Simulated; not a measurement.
Data:

BP:
```cif
data_B4P4
_chemical_formula_sum 'B4 P4'
_space_group_name_H-M_alt 'P42/mnm'
_space_group_IT_number 136
_space_group_name_Hall '-P 4n 2n'
_cell_length_a 5.53237
_cell_length_b 5.53237
_cell_length_c 3.18736
_cell_angle_alpha 90.000
_cell_angle_beta 90.000
_cell_angle_gamma 90.000
loop_
_atom_site_label
_atom_site_type_symbol
_atom_site_symmetry_multiplicity
_atom_site_Wyckoff_symbol
_atom_site_fract_x
_atom_site_fract_y
_atom_site_fract_z
_atom_site_occupancy
B1 B 4 f 0.17841 0.17841 0.00000 1
P1 P 4 g 0.31929 0.31929 0.50000 1
```

This is the PBEsol-relaxed structure.

Question: All from PBEsol (plane waves, PAW), unless another level is named. Predict the electronic dielectric constant ε∞ (DFPT).

Answer: 9.33 (xx = yy), 8.39 (zz).

Question: And the static dielectric constant ε0 (ions relaxed, cell fixed)?

Answer: 9.46 (xx = yy), 8.51 (zz).

Question: Predict the Born charges (a third of the trace).

Answer: B -0.53, P +0.53 e.

Space group P4_2/mnm. The start of the workflow was typed in or built on a structure type; neither database checked (COD, Materials Project) lists it. It is not the phase usual at ambient conditions (space group No. 216). Symmetry was held in the PBEsol relaxation; phonons on a q-mesh show no instability.

Potentials: the earlier of the program's two PAW sets. The files were generated under PBE; for other functionals the program regenerates the frozen cores, and for LDA and PBEsol the local potential too.
